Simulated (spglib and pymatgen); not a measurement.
Space group P6/mmm (No. 191); a = b = 4.676 Å, c = 2.743 Å, α = β = 90.00°, γ = 120.00°

```
atom  site  symmetry       x       y       z
----  ----  --------  ------  ------  ------
Nb      1a     6/mmm  0.0000  0.0000  0.0000
Au      2d      -6m2  0.3333  0.6667  0.5000
```

### Question
Do the factor-group analysis of the Γ-point phonons.

### Answer
Point group 6/mmm, 3 atoms in the primitive cell, 9 modes. Γ = B1g + E2g + 2A2u + 2E1u. Acoustic: A2u + E1u. IR active: A2u + E1u. Raman active: E2g. Silent: B1g. (Labels as in phonopy's character tables, standard setting.)

The structure is the DFT-relaxed one (GGA, GGA+U or r2SCAN) of Materials Project entry mp-1606. By spglib and pymatgen, symprec 0.01 Å.
